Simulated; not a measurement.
**Na₂TiSi₄O₁₁ — ¹⁷O NMR of the central transition**

Cell: a computed structure from the Materials Project (it need not be an observed phase), taken as it stands.

Space group I4/m (No. 87); a = 10.8862, c = 7.9014 Å.

| site | Wyckoff | site symmetry | x | y | z |
| --- | --- | --- | --- | --- | --- |
| Na | 8h | m.. | 0.3174 | 0.6339 | 0.0000 |
| Ti | 4e | 4.. | 0.0000 | 0.0000 | 0.2438 |
| Si | 16i | 1 | 0.4879 | 0.8085 | 0.6925 |
| O15 | 16i | 1 | 0.4505 | 0.6775 | 0.7686 |
| O16 | 16i | 1 | 0.3679 | 0.9015 | 0.6903 |
| O20 | 8h | m.. | 0.4579 | 0.1961 | 0.5000 |
| O27 | 2b | 4/m.. | 0.0000 | 0.0000 | 0.5000 |
| O35 | 2a | 4/m.. | 0.0000 | 0.0000 | 0.0000 |

One atom of each set is listed; the run and its k-mesh use a cell of 36 atoms with edges of 8.65, 8.65, 8.65 Å.

Level of theory: DFT, PBE, plane waves and PAW, scalar-relativistic, 420 eV cutoff, Γ-centred 3×3×3 k-points, Fermi–Dirac smearing 0.02 eV.

¹⁷O has I = 5/2 and Q = -25.58 mb (Pyykkö 2018); at 7.05 T its Larmor frequency is ν₀ = 40.7 MHz. Only the quadrupole interaction is simulated: positions count from each site's isotropic chemical shift, and J coupling is left out, as are shift anisotropy and dipolar coupling, which fast spinning averages.

Q: Give C_Q, η, the quadrupolar product P_Q = |C_Q|(1 + η²/3)^½, the second-order isotropic shift and the breadth of the pattern (fast magic-angle spinning) for each O site.

A: 

```json
{"site": "O15", "first shell": "1 Si at 1.60 Å, 1 Ti at 2.02 Å, angle 139°; also 2 Na at 2.38–2.71 Å", "C_Q (MHz)": "-3.66", "η": "0.23", "P_Q (MHz)": "3.70", "δ_QIS (ppm)": "-49.5", "breadth (kHz)": "4.57"}
{"site": "O16", "first shell": "2 Si at 1.65 Å, angle 139°; also 1 Na at 2.54 Å", "C_Q (MHz)": "-5.48", "η": "0.39", "P_Q (MHz)": "5.62", "δ_QIS (ppm)": "-114", "breadth (kHz)": "10.8"}
{"site": "O20", "first shell": "2 Si at 1.63 Å, angle 137°", "C_Q (MHz)": "-5.27", "η": "0.42", "P_Q (MHz)": "5.43", "δ_QIS (ppm)": "-107", "breadth (kHz)": "10.1"}
{"site": "O27", "first shell": "2 Ti at 2.02 Å, angle 180°; also 4 Na at 2.46 Å", "C_Q (MHz)": "-2.13", "η": "0.00", "P_Q (MHz)": "2.13", "δ_QIS (ppm)": "-16.5", "breadth (kHz)": "1.44"}
{"site": "O35", "first shell": "2 Ti at 1.93 Å, angle 180°", "C_Q (MHz)": "-0.473", "η": "0.00", "P_Q (MHz)": "0.473", "δ_QIS (ppm)": "-0.809", "breadth (kHz)": "0.0706"}
```

δ_QIS = −(ν_Q²/30ν₀²)[I(I+1) − 3/4](1 + η²/3) × 10⁶ ppm with ν_Q = 3|C_Q|/[2I(2I−1)]; it falls as 1/B₀² in ppm, and the breadth as 1/B₀ in kHz.

An axis of threefold or higher order runs through O27 and O35, so V_zz lies along it and η is zero. 

The run took 37 s of wall time (37 s of CPU time) and 1.1 GiB at its peak, on 1 thread of Intel Xeon Platinum 8488C (Sapphire Rapids) (x86_64; 4 cores open to the job, memory cap 2.5 GiB, no GPU), a shared host with a load of 0.2 a core.
